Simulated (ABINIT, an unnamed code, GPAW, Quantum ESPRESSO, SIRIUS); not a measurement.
Ta2C: 5 runs at one level of theory

```
CELL_PARAMETERS angstrom
3.10590 0.00000 0.00000
-1.55295 2.68979 0.00000
0.00000 0.00000 4.94640
ATOMIC_POSITIONS crystal
Ta 0.66667 0.33333 0.74799
Ta 0.33333 0.66667 0.25201
C 0.00000 0.00000 0.00000
```

Alike in all runs: task single point; functional PBEsol; k mesh 10 × 10 × 6; occupations fermi-dirac, width 0.05 eV; no spin polarisation; no spin-orbit coupling. Pressure is positive in compression and, in plane waves, holds the error of the finite cutoff, which the unnamed code's Pulay term estimates and takes out.

| program and potentials | plane-wave cutoff (eV) | notes | pressure (GPa) |
| --- | --- | --- | --- |
| unnamed code, unnamed-code PAW | 420 | potentials made for PBE, which the unnamed code adapts in part; Pulay term of +0.18 GPa included | -3.11 |
| ABINIT, PseudoDojo NC SR PBEsol v0.4.1 standard | 1116 | - | -3.08 |
| Quantum ESPRESSO, GBRV 1.5 PBEsol | 762 | - | -3.08 |
| SIRIUS, PseudoDojo 0.4.1 PBEsol standard (scalar relativistic) | 1127 | - | -3.08 |
| GPAW, PAW data sets generated for this functional | 800 | - | -2.64 |

Force on atom 1 (Ta), eV/Å:

```
                           program and potentials      x      y       z
                Quantum ESPRESSO, GBRV 1.5 PBEsol  0.000  0.000  -0.027
GPAW, PAW data sets generated for this functional  0.000  0.000  -0.045
```

The pressure spans -3.11 (unnamed code, unnamed-code PAW) to -2.64 GPa (GPAW, PAW data sets generated for this functional).

Differences between rows come from potentials, basis sets and numerical settings, since the functional is the same but for its coding. Runs on potential files found faulty are left out.

Wall-clock times with 3 atoms in the input: PBEsol single point in the unnamed code, 7.1 s on one thread. Each time covers all that its run computed. The hosts were shared, and the unnamed code was a development build. The version of Quantum ESPRESSO was 7.5.
